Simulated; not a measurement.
Simulated powder pattern, Ag Kα, λ = 0.560885 Å (kinematic, ideal powder, no thermal factors, no anomalous dispersion; the 30 strongest lines at most, above 1 %, up to 2θ = 30°):

```
2θ (°)  I/Imax (%)
------  ----------
7.17            25
8.37            31
11.03          100
11.85           40
13.86           35
14.37           12
16.65           19
16.79           26
18.27           11
18.66           27
18.78          9.4
20.13           41
21.62          2.8
22.16           15
23.22           14
23.73           14
23.83          8.8
24.72          4.4
24.91          5.0
25.29          2.2
26.32          9.3
26.69          8.6
27.50          5.4
27.67          9.7
27.93          7.4
28.79           15
28.97          1.2
29.21          3.9
```

The pattern belongs to a structure relaxed with the unnamed program at the r²SCAN level (PAW).

The compound is TiPbO3.

Give the crystal system and the lattice parameters.

tetragonal, P4mm; a = 3.843 Å, c = 4.485 Å.

Its axis ratio c/a = 1.17 departs by over 6 % from that of the usual cell of this phase: another minimum, or an error of the functional. Symmetry was held in the r²SCAN relaxation; phonons on a q-mesh show no instability. No spin polarisation was allowed. Scalar-relativistic: spin–orbit coupling is off unless named, which matters more the heavier the elements.

Potentials: the earlier of the program's two PAW sets.
